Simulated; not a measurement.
The cell whose phonons are given is a generated cell of TiOs: the first start was made by placing the elements on the sites of a structure type, and the end was not matched to a known phase here, so it may be hypothetical.

Phonons of a relaxed structure of TiOs by density-functional perturbation theory (low response-accuracy setting, no LO–TO term) at Γ and zone-boundary points with q components 0 or ½ of the primitive reciprocal vectors. The numbers are results of PBE (plane waves to 420 eV, PAW, scalar-relativistic), not measurements. Γ-centred k-mesh 20×20×20, Fermi–Dirac smearing 0.05 eV. The values are rounded to 5 cm⁻¹; in metals and narrow-gap cells they move by 10 % and more with mesh and smearing.

```yaml
crystal:
  lattice:
    - [1.46164, 0.84388, 4.12666]
    - [-1.46164, 0.84388, 4.12666]
    - [0.00000, -1.68775, 4.12666]
  atoms:
    - { symbol: Ti, position: [0.00000, 0.00000, 0.00000] }
    - { symbol: Os, position: [0.50000, 0.50000, 0.50000] }
```

Space group R-3m (No. 166), AFLOW prototype AB_hR2_166_a_b (L1_1, as in CuPt).

Question: Is this structure dynamically stable at those wavevectors?

Answer: No instability shows at these points (nothing beyond 15i cm⁻¹, the threshold used here). Other wavevectors were not sampled, so this does not prove stability.

Question: Give the phonon wavenumbers.

Answer: 
| q | wavenumbers (cm⁻¹; i marks imaginary) |
|---|---|
| Γ | 0 (×3), 135 (×2), 250 |
| L (½, 0, 0) | 105, 120, 140, 190, 205, 345 |
| F (½, ½, 0) | 45, 80, 130, 185, 195, 335 |
| T (½, ½, ½) | 50 (×2), 75 (×2), 140, 305 |

No spin polarisation in the result.
